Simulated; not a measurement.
Consider the following.

AlN (rock salt, Fm-3m), a = b = c = 4.045 Å, α = β = γ = 90.00°; the cell used has 2 atoms.

This is the PBEsol-relaxed structure.

Question: All from PBEsol (plane waves, PAW), unless another level is named. Predict the highest zone-centre frequency (without LO–TO term).

Answer: 463 cm⁻¹.

Question: What about the Debye temperature from the elastic constants?

Answer: 1200 K.

Question: Predict the elastic constants (relaxed ions, GPa).

Answer: C11 = 453, C12 = 168, C44 = 312.

This is a known high-pressure phase of the composition, computed here at zero pressure and temperature. The PBEsol relaxation kept the symmetry of its start; whether a distortion lowers the energy is not shown. The volume moved by -16 % from the start of the relaxation.

Potentials: the earlier of the program's two PAW sets. The files were generated under PBE; for other functionals the program regenerates the frozen cores, and for LDA and PBEsol the local potential too.
